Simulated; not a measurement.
LuF3 in space group P-3c1 (No. 165; Lu on 6f, F on 2a, F on 4d, F on 12g) under volume change, plane-wave PAW PBEsol, shape and atoms relaxed at each volume.

```tsv
V (Å³/atom)	E − E(relaxed) (meV/atom)	P (GPa)	gap on the k-mesh (eV)
9.907	46.7	16.66	8.27
10.233	19.5	10.15	8.09
10.560	4.6	4.66	7.89
10.886	0.0	0.00	7.61
11.213	4.1	-3.95	7.34
11.540	15.6	-7.31	7.08
11.866	33.5	-10.13	6.84
```

### Question
What does a third-order Birch–Murnaghan fit give for V₀, B₀ and B′?

### Answer
V₀ = 10.89 Å³/atom, B₀ = 143 GPa, B′ = 4.5.

### Question
How does the gap respond to pressure, averaged over the whole range of volumes?

### Answer
A fit over all seven volumes gives dE_g/d ln V ≈ -8.2 eV, so with the equilibrium B₀, dE_g/dP = −(dE_g/d ln V)/B₀ is roughly 58 meV/GPa (for the gap sampled on this mesh). The slope isn't constant: against ln V, the gap changes faster around equilibrium and on expansion than under strong compression.

The first step of the workflow began from a Materials Project structure, measured or hypothetical; the Crystallography Open Database copy checked does not list it. Whether it is the stable phase at ambient conditions was not checked. The PBEsol relaxation kept the symmetry of its start; of distortions, only those at the zone centre were tested. Scalar-relativistic: spin–orbit coupling is off unless named, which matters more the heavier the elements.

Potentials: the later of the program's two PAW sets.
